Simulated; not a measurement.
LaAlO3 in space group R-3c (No. 167; La on 6a, Al on 6b, O on 18e) at seven volumes, PBEsol (plane waves, PAW), shape and atoms relaxed at each. One row is withheld.

```
V (Å³/atom)  P (GPa)  gap on the k-mesh (eV)
-----------  -------  ----------------------
9.823          22.50                    3.70
10.147         13.77                    3.81
10.471          6.34                    3.89
10.795         -0.01                    3.94
11.119         -5.40                    3.98
11.442             ?                       ?
11.766        -13.93                    4.04
```

Task: Fit the shown pressures and predict the withheld one.

Result: P = (3/2)B₀(x^(7/2) − x^(5/2))[1 + (3/4)(B′ − 4)(x − 1)] with x = (V₀/V)^(2/3). Least squares on the six rows gives V₀ = 10.795 Å³/atom, B₀ = 195 GPa, B′ = 4.30. At V = 11.442, x = 0.9619 and P = -10.02 GPa. The run itself gave -10.01 GPa.

Task: Do the same for the gap.

Result: A parabola in y = ln(V/V₀) gives E_g = 3.94 + (1.8)y + (-8)y² eV; at y = 0.0582 that is 4.02 eV. The run gave 4.01 eV.

The PBEsol relaxation kept the symmetry of its start; of distortions, only those at the zone centre were tested. Scalar-relativistic: spin–orbit coupling is off unless named, which matters more the heavier the elements.

Potentials: the later of the program's two PAW sets.
